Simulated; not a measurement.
Stability checks on a candidate for SrCuGe

The cell was relaxed from a distorted copy of a database structure.

These are results of DFT PBE, scalar-relativistic, plane waves, PAW, not measurements. Plane waves to 420 eV, a 12×12×12 mesh through Γ for the 3-atom cell and 0.10 eV Gaussian smearing; no spin polarisation.

```
Sr Cu Ge
1.0
     4.24205    0.00000    0.00000
    -2.12102    3.67372    0.00000
     0.00000    0.00000    4.57686
Sr Cu Ge
1 1 1
Direct
  0.33333 0.66667 0.00000
  0.00000 0.00000 0.50000
  0.66667 0.33333 0.50000
```

The zero of energy is the elements' standard structures at the same level; no fitted shifts are applied.

Question: These tests were run: energy against the elements; random kick, then relaxation without symmetry; phonons at Γ. What do they show?

Answer:

```
                                         test                        result
                  energy against the elements                 −0.41 eV/atom
random kick, then relaxation without symmetry                       returns
                                 phonons at Γ  lowest optical mode 103 cm⁻¹
```

It fails none of these tests. Competing phases weren't compared here. Phonons away from Γ weren't computed.

The kick test ran on a coarse mesh. The run for the phonons used a 12×12×12 k mesh and Fermi–Dirac smearing of 0.15 eV.

Wall time of the runs, where recorded: PBE single point (3 atoms), 13 s; PBE cell relaxation (2 runs, 3 atoms), 2.9 to 7.8 min each; PBE phonon run, 14 min. They ran on one thread of Arm Neoverse N1. Launch command: `dft run input.yaml --threads 1 --pin off --max-ram 2560MiB --backend cpu --events-out ev --progress --plain --runs-dir out`. This isn't a like-for-like benchmark. The hosts were shared with other jobs. The program was a development build.
